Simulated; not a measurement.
MgPt in space group P2_13 (No. 198; Mg on 4a, Pt on 4a) at seven volumes, PBEsol in a plane-wave PAW code, shape and atoms relaxed at each. One row is withheld.

| V (Å³/atom) | P (GPa) |
|---|---|
| 14.456 | 14.75 |
| 14.932 | 8.97 |
| 15.409 | 4.10 |
| 15.885 | 0.00 |
| 16.362 | -3.45 |
| 16.838 | ? |
| 17.315 | -8.79 |

**Question.** Fit the shown pressures and predict the withheld one.

**Answer.** Third-order Birch–Murnaghan: P = (3/2)B₀(x^(7/2) − x^(5/2))[1 + (3/4)(B′ − 4)(x − 1)] with x = (V₀/V)^(2/3). Least squares on the six rows gives V₀ = 15.886 Å³/atom, B₀ = 125.1 GPa, B′ = 4.73. At V = 16.838, x = 0.9619 and P = -6.35 GPa. The run itself gave -6.35 GPa.

The workflow started from a Materials Project entry (that database holds measured and hypothetical structures alike); the Crystallography Open Database copy checked does not list it. The structure is of the ordered FeSi (B20) type. Its standing as an ambient phase is unchecked. The PBEsol relaxation kept the symmetry of its start. An elastic run on a 14×14×14 k-mesh gave a negative C₄₄ (-23 GPa), which points to a mechanical instability under shear; shear constants of metals are sensitive to mesh and smearing, and no second mesh was tried. No spin polarisation was allowed. Scalar-relativistic: spin–orbit coupling is off unless named, which matters more the heavier the elements.

Potentials: the later of the program's two PAW sets.
